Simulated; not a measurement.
GaN (zinc blende, space group No. 216) at seven volumes, PBE in a plane-wave PAW code, scaled uniformly. One row is withheld.

| V (Å³/atom) | P (GPa) | gap on the k-mesh (eV) |
|---|---|---|
| 10.704 | 19.99 | 2.14 |
| 11.057 | 12.22 | 1.94 |
| 11.409 | ? | ? |
| 11.762 | 0.01 | 1.54 |
| 12.115 | -4.75 | 1.35 |
| 12.468 | -8.79 | 1.17 |
| 12.821 | -12.22 | 1.00 |

### Question
Fit the shown pressures and predict the withheld one.

### Answer
P = (3/2)B₀(x^(7/2) − x^(5/2))[1 + (3/4)(B′ − 4)(x − 1)] with x = (V₀/V)^(2/3). Least squares on the six rows gives V₀ = 11.763 Å³/atom, B₀ = 172 GPa, B′ = 4.44. At V = 11.409, x = 1.0206 and P = 5.62 GPa. The run itself gave 5.62 GPa.

### Question
Do the same for the gap.

### Answer
A parabola in y = ln(V/V₀) gives E_g = 1.54 + (-6.3)y + (1)y² eV; at y = -0.0306 that is 1.73 eV. The run gave 1.74 eV.

Space group F-43m (zinc blende). The cell was relaxed with PBE under the symmetry of its start. Scalar-relativistic: spin–orbit coupling is off unless named, which matters more the heavier the elements.

Potentials: the later of the program's two PAW sets.
